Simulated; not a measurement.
As:
```xyz
1
Lattice="-1.6574 1.6574 1.6574 1.6574 -1.6574 1.6574 1.6574 1.6574 -1.6574" Properties=species:S:1:pos:R:3 pbc="T T T"
As     0.0000     0.0000     0.0000
```

Relaxed with PBEsol. Special points in fractions of this cell's reciprocal vectors: Γ (0.000, 0.000, 0.000); H (0.500, -0.500, 0.500); N (0.000, 0.000, 0.500); P (0.250, 0.250, 0.250).

Question: List the band energies nearest the Fermi level at these points for PBEsol (plane waves, PAW).

Answer: In eV from the Fermi level; about four levels below and three above (degenerate sets whole), none deeper than 8.9 eV; … stands for higher levels left out; points with the same levels are listed once.

```
k                    below           above
-  -----------------------  --------------
Γ                        –  6.26 6.26 6.26
H  -6.45 -2.34 -2.34 -2.34               …
N                    -6.83     2.05 4.53 …
P        -3.43 -3.43 -3.43               …
```

Space group Im-3m (bcc (W type)). The cell is a constructed one: a structure type filled with these elements; neither database checked (COD, Materials Project) lists it. It is not the phase usual at ambient conditions (space group No. 166). Symmetry was held in the PBEsol relaxation; whether a distortion lowers the energy is not shown. Spin–orbit coupling is left out wherever it is not named.

Potentials: the earlier of the program's two PAW sets. The files were generated under PBE; for other functionals the program regenerates the frozen cores, and for LDA and PBEsol the local potential too.
